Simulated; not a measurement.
Computed with an electronic-structure code, DFT PBE, scalar-relativistic, plane waves, PAW. All cells share a 420 eV cutoff and Γ-centred k meshes spaced at most about 0.3 Å⁻¹ (about 0.25 or finer for metals, 2π included). No spin polarisation in the final relaxations.

All energies are static (0 K, no zero-point motion).

Two forms of Zr3AlN were relaxed alike.

A.

Space group Cmcm (No. 63). a = 3.372 Å, b = 11.562 Å, c = 9.010 Å, α = 90.00°, β = 90.00°, γ = 90.00°
| atom | site | symmetry | x | y | z |
| --- | --- | --- | --- | --- | --- |
| Zr | 4c | m2m | 0.5000 | 0.0446 | 0.2500 |
| Zr | 8f | m.. | 0.5000 | 0.3735 | 0.0423 |
| Al | 4c | m2m | 0.5000 | 0.2527 | 0.7500 |
| N | 4b | 2/m.. | 0.5000 | 0.0000 | 0.0000 |

B.

Space group P6/mmm (No. 191). a = 5.551 Å, b = 5.551 Å, c = 3.520 Å, α = 90.00°, β = 90.00°, γ = 120.00°
| atom | site | symmetry | x | y | z |
| --- | --- | --- | --- | --- | --- |
| Zr | 3f | mmm | 0.5000 | 0.0000 | 0.0000 |
| Al | 1b | 6/mmm | 0.0000 | 0.0000 | 0.5000 |
| N | 1a | 6/mmm | 0.0000 | 0.0000 | 0.0000 |

Problem. Which is lower in energy, and by how much?

Solution. A is lower, by 1.10 eV/atom. A has space group Cmcm (No. 63), 17.6 Å³/atom and no gap on its mesh; B has space group P6/mmm (No. 191), 18.8 Å³/atom and no gap. Counting Al or Zr atoms around N (for each partner element, those within 1.25 times its shortest distance or 1.15 times the sum of covalent radii, where it is the nearest in units of that sum or under 1.3; a plus sign parts groups by distance over the sum of covalent radii), A has N 6 and B has N 2+6. The denser one is the lower, and pressure would at first widen the difference. Origin: A is a Materials Project cell, relaxed; B was invented.

With atoms moved at random, Cmcm came back. Other cells relaxed within their symmetry can be saddle points.

Timing: of two of the runs behind this (PBE cell relaxation; inputs of 5 to 10 atoms), the shorter took 52 s of wall time and the longer 4.2 min, on one thread of Intel Xeon Platinum 8488C (Sapphire Rapids). Launch command: `dft run input.yaml --threads 1 --pin off --max-ram 2560MiB --backend cpu --events-out ev --progress --plain --runs-dir out`. The hosts were shared, so the times are rough. The program was a development build.
